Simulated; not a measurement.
TlF and its competing phases

All numbers below come from an electronic-structure code, DFT PBE, scalar-relativistic, plane waves, PAW. Settings: cutoff 420 eV, Γ-centred meshes spaced at most about 0.3 Å⁻¹ (2π included), Gaussian smearing. No spin polarisation.

The zero of energy is the elements' standard structures at the same level (F₂ as a molecule); no fitted shifts are applied.

Temperature and zero-point effects are left out. No dispersion correction is applied, so the spacing and binding between layers, chains or molecules are poorly described (Pbcm), and this can change margins and order among such cells. These runs have no spin–orbit coupling, which can matter for Tl.

The competitors are the elements and 3 reference phases of this chemical system (from databases or known types: Tl3F, TlF, TlF3), relaxed at the same level; other known phases may be missing.

The candidate was reached from: GdMg type (Pm-3m).

```
CELL_PARAMETERS angstrom
3.43064 0.00000 0.00000
0.00000 3.43064 0.00000
0.00000 0.00000 3.43064
ATOMIC_POSITIONS crystal
Tl 0.50000 0.50000 0.50000
F 0.00000 0.00000 0.00000
```

Problem. Is it stable, and against what?

Solution. Not the lowest form: another structure of the same formula lies lower. Its formation energy is -1.609 eV/atom. The lowest competing phase at this composition is this:

```
phase    space group             source  share of atoms  ΔE_f (eV/atom)
  TlF  Pbcm (No. 57)  Materials Project          1.0000          -1.731
```

The candidate lies 122 meV/atom above this phase. The candidate matches no cell in the subsets of the Crystallography Open Database and the Materials Project at hand. It is metastable at best. Shaken at random and relaxed again it fell by 125 meV/atom, so it probably isn't a firm minimum. It has the caesium chloride type.
